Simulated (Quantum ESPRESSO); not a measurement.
Space group F-43m (No. 216); a = b = c = 4.486 Å, α = β = γ = 90.00°

| atom | site | symmetry | x | y | z |
|---|---|---|---|---|---|
| O | 4d | -43m | 0.7500 | 0.7500 | 0.7500 |
| Zn | 4a | -43m | 0.0000 | 0.0000 | 0.0000 |
(The calculation used a cell of 2 atoms; values per cell refer to that cell.)

Cell and atoms were relaxed with LDA from Materials Project entry mp-1986, within its symmetry.

What does LDA (pw.x of Quantum ESPRESSO, ONCV potentials, scalar-relativistic) give for the electronic structure near the Fermi level?

The LDA gap is direct, 0.77 eV at Γ. 

This is not the ordinary phase of the substance.
